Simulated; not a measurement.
ZnCdO$_{2}$ (Cmmm) at 3 levels of theory

One geometry, relaxed with PBE; plane waves with PAW potentials, scalar-relativistic. No spin polarisation. Gaps are the least over mesh and band path; pressure is positive in compression.

```
Zn Cd O
1.0
     4.02086   -4.40773    0.00000
     4.02086    4.40773    0.00000
     0.00000    0.00000    3.41709
Zn Cd O
2 2 4
Direct
  0.82217 0.82217 0.50000
  0.17783 0.17783 0.50000
  0.31473 0.68527 0.00000
  0.68527 0.31473 0.00000
  0.16225 0.83775 0.50000
  0.83775 0.16225 0.50000
  0.30543 0.30543 0.00000
  0.69457 0.69457 0.00000
```

```json
{"level": "PBE", "cutoff (eV)": "420", "k mesh": "6×6×10", "gap (eV)": "0.11", "pressure (GPa)": "0.0"}
{"level": "r2SCAN", "cutoff (eV)": "500", "k mesh": "6×6×10", "gap (eV)": "0.45", "pressure (GPa)": "-4.4"}
{"level": "PBEsol", "cutoff (eV)": "420", "k mesh": "6×6×10", "gap (eV)": "0.02", "pressure (GPa)": "-4.9"}
```

It was reached by relaxing an invented guess, and it needn't be the stable form of this composition.

Wall times with 8 atoms in the input, where recorded: PBE cell relaxation, 16 s; PBEsol single point, 38 s; PBE single point, 43 s; r2SCAN single point, 66 s. They ran on 4 threads of Arm Neoverse V2. The times give a sense of scale, and aren't a controlled comparison. The hosts were shared, and the program was a development build.
